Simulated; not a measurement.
# How far is this Nb2O5 from the hull?

Theory: DFT PBE, scalar-relativistic, plane waves, PAW. All cells share a 420 eV cutoff and Γ-centred k meshes spaced at most about 0.3 Å⁻¹ (about 0.25 or finer for metals, 2π included). No spin polarisation.

Energies over the elements count from the elements' standard structures at the same level (O₂ as a molecule), with no fitted energy shifts.

All energies are static (0 K, no zero-point motion). A magnetic state wasn't ruled out in cells without spin, among them Pmmm.

The competitors are the elements and 8 reference phases of this chemical system (from databases or known types: Nb12O29, Nb2O3, Nb2O5, Nb2O7, Nb4O5, NbO, NbO2, NbO3), relaxed at the same level; other known phases may be missing.

The candidate was reached from: random cell.

```
CELL_PARAMETERS angstrom
2.91054 0.00000 0.00000
0.00000 3.84121 0.00000
0.00000 0.00000 6.64215
ATOMIC_POSITIONS crystal
Nb 0.00000 0.00000 0.74146
Nb 0.00000 0.00000 0.25854
O 0.50000 0.80713 0.00000
O 0.50000 0.19287 0.00000
O 0.00000 0.50000 0.70408
O 0.00000 0.50000 0.29592
O 0.50000 0.00000 0.50000
```

Problem. Is it stable, and against what?

Solution. Not the lowest form: another structure of the same formula lies lower. Its formation energy is -1.688 eV/atom. The lowest competing phase at this composition is this:

```
phase    space group             source  share of atoms  ΔE_f (eV/atom)
Nb2O5  C2/m (No. 12)  Materials Project          1.0000          -2.661
```

The candidate lies 0.97 eV/atom above this phase. The candidate matches no cell in the subsets of the Crystallography Open Database and the Materials Project at hand. The margin is far too high for a likely synthesis. It holds O–O pairs (shortest 1.48 Å, as in peroxide).
